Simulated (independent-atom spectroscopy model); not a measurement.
# Simulated characterisation of Ba₄NaBi₃O₁₂

Density 7.019 g/cm³ (from a DFT-relaxed cell); formula mass 1390 g/mol; mass fractions Ba 39.5 %, Na 1.7 %, Bi 45.1 %, O 13.8 %.

**Neutron scattering length density.** Computed from tabulated neutron scattering lengths and cross sections; absorption goes as the wavelength, and magnetic scattering is left out.

Wavelength 2.36 Å.

```
Scattering length density                                : 3.62 × 10⁻⁶ Å⁻²
Critical q                                               : 0.0135 Å⁻¹
Absorption coefficient                                   : 0.0201 cm⁻¹
Incoherent coefficient                                   : 0.00682 cm⁻¹
N × coherent cross section (no crystal structure)        : 0.282 cm⁻¹
1/e length, absorption and incoherent                    : 372 mm
X-ray scattering length density at Cu Kα (rₑNΣf₁, Henke) : 48.4 × 10⁻⁶ Å⁻²
```

**Ion backscattering.** Simulated ion backscattering from a thin film (Rutherford cross sections with L'Ecuyer screening, mean atomic weights, no energy loss or resonances); ideal resolution, and atoms about as light as the ion give no peak.

Conditions: 2 MeV ⁴He ions, scattering angle 160°.

```
energy (keV)  assignment  relative intensity  kinematic factor  cross section (b/sr)
         742           O                 3.3            0.3708                0.0780
        1011          Na                0.56            0.5053                 0.157
        1786          Ba                61.1            0.8931                  4.27
        1857          Bi               100.0            0.9284                  9.31
```
